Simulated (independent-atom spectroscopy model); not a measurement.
**X-ray reflectivity of Ru / SiO₂**

Calculated: specular X-ray reflectivity by Parratt recursion with Névot-Croce roughness and Henke factors; no beam divergence or background; θ is the grazing angle of incidence, not 2θ. Photon energy 8047.8 eV; layers from the top.

| layer | density (g/cm³) | thickness (nm) | roughness of its top (nm) |
| --- | --- | --- | --- |
| Ru | 12.4 | 2.34 | 0.35 |
| SiO₂ | 2.2 | substrate | 0.47 |

(θ (°), log₁₀ R): (0.100, -0.02), (0.150, -0.03), (0.200, -0.05), (0.250, -0.32), (0.300, -0.50), (0.350, -0.64), (0.400, -0.77), (0.450, -0.88), (0.500, -0.99), (0.550, -1.10), (0.600, -1.20), (0.650, -1.31), (0.700, -1.41), (0.750, -1.50), (0.800, -1.60), (0.850, -1.70), (0.900, -1.80), (0.950, -1.90), (1.000, -2.01), (1.050, -2.11), (1.100, -2.22), (1.150, -2.33), (1.200, -2.44), (1.250, -2.56), (1.300, -2.68), (1.350, -2.81), (1.400, -2.94), (1.450, -3.08), (1.500, -3.23), (1.550, -3.38), (1.600, -3.55), (1.650, -3.72), (1.700, -3.91), (1.750, -4.10), (1.800, -4.30), (1.850, -4.48), (1.900, -4.63), (1.950, -4.71), (2.000, -4.73), (2.050, -4.70), (2.100, -4.65), (2.150, -4.61), (2.200, -4.57), (2.250, -4.55), (2.300, -4.53), (2.350, -4.53), (2.400, -4.53), (2.450, -4.54), (2.500, -4.56), (2.550, -4.59), (2.600, -4.63), (2.650, -4.67), (2.700, -4.72), (2.750, -4.77), (2.800, -4.83), (2.850, -4.89), (2.900, -4.96), (2.950, -5.03), (3.000, -5.11), (3.050, -5.19)

The reflectivity stays below one half from 0.25° on. Away from its ends the grid shows 1 minimum deeper than 0.02 in log₁₀ R, and log₁₀ R is -5.2 at 3.05°.
